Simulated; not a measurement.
Values for one crystal, relaxed and computed with DFT-PBEsol with PAW potentials; other levels are named.

```yaml
volume_per_atom: 12.59 Å³
electronic_character: metallic (no gap)
Formation energy from the elements (no fitted shifts): 56 meV/atom
zone_centre_stability: unstable, softest mode 43i cm⁻¹
highest_zone_centre_frequency: 565 cm⁻¹
Gap with spin–orbit coupling: none (metallic)
Elastic constants (relaxed ions, GPa): C11 = 547, C12 = 140, C44 = 103
```

Q: Which of these materials gives this?
(A) AlC2N, R3m (Al on 3a, N on 3a, C on 3a, C on 3a)
(B) GaRu3C, anti-perovskite
(C) SiC2, P4_2/mmc (Si on 2e, C on 4i)
(D) BRu, CsCl type

A: B, GaRu3C, anti-perovskite

Space group Pm-3m (anti-perovskite). The start of the workflow was typed in or built on a structure type; neither database checked (COD, Materials Project) lists it. Its standing as an ambient phase is unchecked. Symmetry was held in the PBEsol relaxation; phonons show weakly imaginary modes. No spin polarisation was allowed. As this level gives no gap, shear constants depend on the k-mesh and smearing (Fermi–Dirac, 0.1 eV here). As this level gives no gap, phonon frequencies hold no LO–TO term and depend on the k-mesh and smearing (Fermi–Dirac, 0.1 eV here). The references are the lowest solids computed at this level, not always the standard phases. Spin–orbit coupling is left out wherever it is not named.

Potentials: the earlier of the program's two PAW sets. The files were generated under PBE; for other functionals the program regenerates the frozen cores, and for LDA and PBEsol the local potential too.
